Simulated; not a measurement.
AlSb (zinc blende, F-43m) at seven volumes, r²SCAN (plane waves, PAW), scaled uniformly. One row is withheld.

```csv
V (Å³/atom),P (GPa),gap on the k-mesh (eV)
26.813,?,?
27.697,3.95,1.42
28.581,1.82,1.47
29.465,0.00,1.53
30.348,-1.54,1.57
31.232,-2.86,1.51
32.116,-3.97,1.33
```

Fit the shown pressures and predict the withheld one.

P = (3/2)B₀(x^(7/2) − x^(5/2))[1 + (3/4)(B′ − 4)(x − 1)] with x = (V₀/V)^(2/3). Least squares on the six rows gives V₀ = 29.466 Å³/atom, B₀ = 55.7 GPa, B′ = 4.39. At V = 26.813, x = 1.0649 and P = 6.47 GPa. The run itself gave 6.45 GPa.

Do the same for the gap.

A parabola in y = ln(V/V₀) gives E_g = 1.55 + (0.5)y + (-33)y² eV; at y = -0.0944 that is 1.21 eV. The run gave 1.36 eV, so one smooth curve does not hold; the edges may move to other bands or points.

Symmetry was held in the r²SCAN relaxation; of distortions, only those at the zone centre were tested. Scalar-relativistic: spin–orbit coupling is off unless named, which matters more the heavier the elements.

Potentials: the later of the program's two PAW sets.
